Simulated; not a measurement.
# How the vibrations of YSe change with volume

Theory: DFT PBEsol, scalar-relativistic, plane waves, PAW. Plane waves to 420 eV; Γ-centred k mesh 12×12×12; Fermi-Dirac smearing of 0.15 eV. No spin polarisation. Phonons by linear response, acoustic sum rule imposed.

Relaxed structure:
```cif
data_structure
_symmetry_space_group_name_H-M 'Fm-3m'
_symmetry_Int_Tables_number 225
_cell_length_a 5.6931
_cell_length_b 5.6931
_cell_length_c 5.6931
_cell_angle_alpha 90.000
_cell_angle_beta 90.000
_cell_angle_gamma 90.000
_cell_volume 184.52
loop_
_atom_site_label
_atom_site_type_symbol
_atom_site_symmetry_multiplicity
_atom_site_Wyckoff_symbol
_atom_site_fract_x
_atom_site_fract_y
_atom_site_fract_z
_atom_site_occupancy
Y1 Y 4 a 0.00000 0.00000 0.00000 1
Se1 Se 4 b 0.50000 0.00000 0.00000 1
```

In a metal, frequencies depend on the k mesh and the smearing, soft modes most. Spin polarisation was left out, and a magnetic state may lie lower.


Problem. Give the optical frequencies at Γ (cm⁻¹) at the three volumes and the mode Grüneisen parameters.

Solution.
| 0.98 V | V | 1.02 V | γ | degeneracy |
| --- | --- | --- | --- | --- |
| 219 | 211 | 202 | 1.96 | 3 |

Problem. What pressures hold the two strained cells, and what bulk modulus follows?

Solution. 1.82 GPa at 0.98 V and -1.63 GPa at 1.02 V, so B = −dP/d ln V ≈ 86 GPa.

Wall times, where recorded: PBEsol single point (2 runs, 2 atoms), 4.5 to 4.6 s each; PBEsol cell relaxation (2 atoms), 18 s; PBEsol phonon run (3 runs), 47 to 50 s each. They ran on one thread of Arm Neoverse V1. Each time covers all that its run computed. The hosts were shared, so the times are rough. The program was a development build.
